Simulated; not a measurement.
The relaxed structure here is a generated cell of SiRu: the first start was made by a random draw of sites in a space group, and the end was not matched to a known phase here, so it may be hypothetical.

The end point of a relaxation of SiRu. Space group I-4m2 (No. 119). Method: PBEsol (plane waves to 420 eV, PAW, scalar-relativistic).

```xyz
8
Lattice="-2.0079 2.0079 7.8804 2.0079 -2.0079 7.8804 2.0079 2.0079 -7.8804" Properties=species:S:1:pos:R:3 pbc="T T T"
Ru     0.0000     2.0079     3.9402
Ru     2.0079     0.0000     6.4532
Ru     2.0079     0.0000     1.4272
Ru     0.0000     0.0000     7.8804
Si     0.0000     0.0000     0.0000
Si     0.0000     0.0000    10.4689
Si     0.0000     0.0000     5.2918
Si     2.0079     0.0000     3.9402
```

```json
{
  "volume_per_atom": "15.88 Å³",
  "density": "6.75 g/cm³",
  "band_gap": "no gap (metallic)",
  "Density of states at the Fermi level": "about 0.94 states/eV/atom (0.05 eV Fermi–Dirac broadening, 16×16×16 k-mesh)",
  "shortest_distances": "Ru–Si 2.32 Å; Si–Si 2.42 Å; Ru–Ru 2.46 Å",
  "k-mesh": "16×16×16"
}
```

The run was made without spin polarisation, so magnetic order was not tested.

The run could not lose the symmetry of its start, so the end can be a saddle point.
